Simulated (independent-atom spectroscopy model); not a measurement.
X-ray fluorescence of CuO

Material: CuO, density 6.31 g/cm³ (nominal value). Simulated primary fluorescence of a thick homogeneous sample (Sherman equation, xraylib cascade cross sections); no secondary enhancement or detector response. Only a fixed set of main lines is modelled (Kα, Kβ; from Sc Lℓ, Lη, Lα, Lβ1-4,6,15, Lγ1-3; from Gd Mα and Mβ, which are rough), and Siegbahn partners within 80 eV are merged at their weighted mean. Lines under 1 keV or 0.3 % are left out.

Conditions: 40 keV photons, incidence 45°, take-off 45° from the surface.

```
energy (keV)  assignment  relative intensity  depth (μm)
       8.041    Cu Kα1,2               100.0          24
       8.905    Cu Kβ1,3                17.3          30
```

The depth is the 1/e sampling depth of each line in this geometry.

No peak is listed for O: its lines are not excited, lie outside the range or fall under the cut.
